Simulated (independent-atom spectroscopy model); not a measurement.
# DySnAu: ion backscattering

Material: DySnAu, density 11.331 g/cm³ (from a DFT-relaxed cell). Calculated for a thin film: kinematic factor at the mean atomic weight, Rutherford cross section in the laboratory frame with L'Ecuyer screening, area = atoms × cross section. Energy loss, isotope splitting and nuclear resonances are left out, resolution is ideal, and atoms about as light as the ion give no peak.

Input settings:

```yaml
task: "rbs"
elements: ["Dy", "Sn", "Au"]
counts: [1, 1, 1]
density: 11.331   # g/cm^3
ion: "He"
ion_energy: 1.5   # MeV
scattering_angle: 165   # deg
```

Conditions: 1.5 MeV ⁴He ions, scattering angle 165°.

```
energy (keV)  assignment  relative intensity  kinematic factor  cross section (b/sr)
        1314          Sn                40.4            0.8758                  5.87
        1362          Dy                70.1            0.9077                  10.2
        1385          Au               100.0            0.9232                  14.5
```

Question: How do the shares of the listed intensity compare with the atomic fractions?

Answer: Au: 47.5 % of the intensity, 33.3 % of the atoms; Dy: 33.3 % of the intensity, 33.3 % of the atoms; Sn: 19.2 % of the intensity, 33.3 % of the atoms. The Rutherford cross section grows roughly as Z².
